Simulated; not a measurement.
Question: Each is relaxed and computed with DFT-LDA with PAW potentials. Which is the only one with a gap?
(A) Ga2BiAs, R3m (Ga on 3a, Ga on 3a, Bi on 3a, As on 3a)
(B) GaP, I-4m2 (Ga on 2c, P on 2a)
(C) Ga2O3, R-3m (Ga on 6c, O on 3a, O on 6c)
(D) GeP3, R-3m (Ge on 6c, P on 18h)

Answer: C, Ga2O3, R-3m (Ga on 6c, O on 3a, O on 6c). Ga2O3: gap 2.64 eV (direct); GaP: metal; GeP3: metal; Ga2BiAs: metal. Constructed cells (a structure type filled with these elements, in neither database checked): Ga2O3, R-3m (Ga on 6c, O on 3a, O on 6c). Not the usual ambient phase: Ga2O3, R-3m (Ga on 6c, O on 3a, O on 6c); GaP, I-4m2 (Ga on 2c, P on 2a). Standing as an ambient phase not checked: GeP3, R-3m (Ge on 6c, P on 18h); Ga2BiAs, R3m (Ga on 3a, Ga on 3a, Bi on 3a, As on 3a). Weakly bound layers, chains or molecules computed without a dispersion correction, so cells and soft constants are ill determined: Ga2O3, R-3m (Ga on 6c, O on 3a, O on 6c); GeP3, R-3m (Ge on 6c, P on 18h). Unstable at this level: Ga2O3, R-3m (Ga on 6c, O on 3a, O on 6c). All cells were relaxed under the symmetry of their starts (and spin orders); stability against distortions was not tested throughout. Spin–orbit coupling is left out wherever it is not named.

Potentials: the later of the program's two PAW sets.
